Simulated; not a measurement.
An input:

Input:
```yaml
crystal:
  lattice:
    - [2.6045208356, 1.5037208055, 4.7391979764]
    - [-2.6045208356, 1.5037208055, 4.7391979764]
    - [0.0, -3.007441611, 4.7391979764]
  atoms:
    - { symbol: Li, position: [0.6432163605, 0.6432163605, 0.6432163605] }
    - { symbol: Li, position: [0.3567836395, 0.3567836395, 0.3567836395] }
    - { symbol: Nb, position: [0.8562168615, 0.8562168615, 0.8562168615] }
    - { symbol: Nb, position: [0.1437831385, 0.1437831385, 0.1437831385] }
    - { symbol: O, position: [0.0439882053, 0.4382694455, 0.7844499568] }
    - { symbol: O, position: [0.9560117947, 0.5617305545, 0.2155500432] }
    - { symbol: O, position: [0.7844499568, 0.0439882053, 0.4382694455] }
    - { symbol: O, position: [0.2155500432, 0.9560117947, 0.5617305545] }
    - { symbol: O, position: [0.4382694455, 0.7844499568, 0.0439882053] }
    - { symbol: O, position: [0.5617305545, 0.2155500432, 0.9560117947] }
kpoints:
  mp_grid: { grid: [7, 7, 7] }
hamiltonian:
  xc: r2scan
  pseudopotentials: { kind: paw }
scf:
  occupations: { method: gaussian, width: 0.01 }
relax:
  f_tol: 0.01
  max_steps: 60
  cell: { stress_tol: 0.03 }
output: { eigenvalues: true }
```

**Question.** How many symmetry operations and irreducible k-points will the run report?

**Answer.** 6 operations, 60 of 343 k-points.

**Question.** With a cutoff of 500 eV, how many plane waves at Γ?

**Answer.** 2849.

It took roughly 40 core-seconds on shared server cores.

Space group R-3. The workflow started from a Materials Project entry (that database holds measured and hypothetical structures alike); the Crystallography Open Database files this formula in space group No. 148, but the cells were not matched. It is not the phase usual at ambient conditions (space group No. 161). Symmetry was held in the r²SCAN relaxation; whether a distortion lowers the energy is not shown. No spin polarisation was allowed.

Potentials: the later of the program's two PAW sets.

The program is a plane-wave DFT code.
